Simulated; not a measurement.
RhPb (CsCl type), relaxed with PBEsol (plane waves, PAW): a = b = c = 3.323 Å, α = β = γ = 90.00°.

ΔH_f (eV/atom): 0.12
B₀ by P(V) fit (GPa): 136

Task: The same phase is relaxed and computed with r²SCAN in the same code. What are the cell and these values now?

Result: a = b = c = 3.3462 Å, α = β = γ = 90.00°.

ΔH_f (eV/atom): 0.09
B₀ by P(V) fit (GPa): 128

Constructed cells (a structure type filled with these elements, in neither database checked): RhPb, CsCl type. All cells were relaxed under the symmetry of their starts (and spin orders); stability against distortions was not tested throughout. Named crystals with no word on spin ran without spin polarisation. Scalar-relativistic: spin–orbit coupling is off unless named, which matters more the heavier the elements.

Potentials: the earlier of the program's two PAW sets. The files were generated under PBE; for other functionals the program regenerates the frozen cores, and for LDA and PBEsol the local potential too.

The program is a plane-wave DFT code.

Formation energies count from the lowest solids of the elements computed at the same level, not from gases.
